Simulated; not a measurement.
NbNOF:
```
NbNOF
1.0
    3.87597     0.00000     0.00000
    0.00000     3.98220     0.00000
    0.00000     0.00000     4.09222
Nb N O F
1 1 1 1
Cartesian
  0.00000   0.00000   0.00000
  0.00000   1.99110   0.00000
  1.93798   0.00000   0.00000
  0.00000   0.00000   2.04611
```
The run is spin-polarised; directions of the spins, atom by atom: 0 ↓ 0 0.

Relaxed with PBEsol. Special points in fractions of this cell's reciprocal vectors: Γ (0.000, 0.000, 0.000); X (0.500, 0.000, 0.000); S (0.500, 0.500, 0.000); Y (0.000, 0.500, 0.000); Z (0.000, 0.000, 0.500); U (0.500, 0.000, 0.500); R (0.500, 0.500, 0.500); T (0.000, 0.500, 0.500).

**Question.** List the band energies nearest the Fermi level at these points for DFT-PBEsol with PAW potentials.

**Answer.** In eV from the Fermi level; about four levels below and three above (degenerate sets whole), none deeper than 8.9 eV; points with the same levels are listed once.

```tsv
k	below	above
Γ ↑	-4.55 -1.97 -1.93 -1.90	0.41 0.81 1.02
X ↑	-4.72 -4.50 -3.49 -3.31	0.13 0.39 0.57
S ↑	-4.53 -4.18 -3.44 -1.89	1.32 4.13 4.91
Y ↑	-1.94 -1.89 -1.83 -1.61	1.24 4.01 5.10
Z ↑	-2.44 -2.01 -1.94 -0.12	0.77 1.05 1.33
U ↑	-4.99 -3.27 -2.20 -0.19	0.22 0.49 2.48
R ↑	-4.45 -4.09 -2.18 -0.73	1.35 4.66 5.34
T ↑	-1.92 -1.89 -1.55 -0.80	2.45 5.30 5.41
Γ ↓	-2.17 -0.75 -0.37 -0.10	1.27 1.30 1.35
X ↓	-3.59 -1.57 -0.41 -0.34	1.36 4.08 4.08
S ↓	-4.55 -3.55 -2.31 -0.10	4.11 4.80 4.94
Y ↓	-2.49 -2.40 -2.08 -2.00	1.32 4.06 4.52
Z ↓	-2.31 -0.81 -0.73 -0.15	1.39 2.47 2.52
U ↓	-2.31 -1.53 -0.91 -0.42	2.58 4.10 4.64
R ↓	-4.68 -2.29 -1.17 -0.08	4.67 5.14 5.57
T ↓	-2.48 -2.41 -2.07 -1.24	2.52 4.54 5.12
```

Space group Pmmm. The start of the workflow was typed in or built on a structure type; neither database checked (COD, Materials Project) lists it. Its standing as an ambient phase is unchecked. Symmetry was held in the PBEsol relaxation; whether a distortion lowers the energy is not shown. The final state is ferromagnetic, chosen from 2 collinear starts compared on coarse meshes (ties went to the first, and starts can fall back to one state), not a proven ground state. No Hubbard U is applied. Scalar-relativistic: spin–orbit coupling is off unless named, which matters more the heavier the elements.

Potentials: the earlier of the program's two PAW sets. The files were generated under PBE; for other functionals the program regenerates the frozen cores, and for LDA and PBEsol the local potential too.
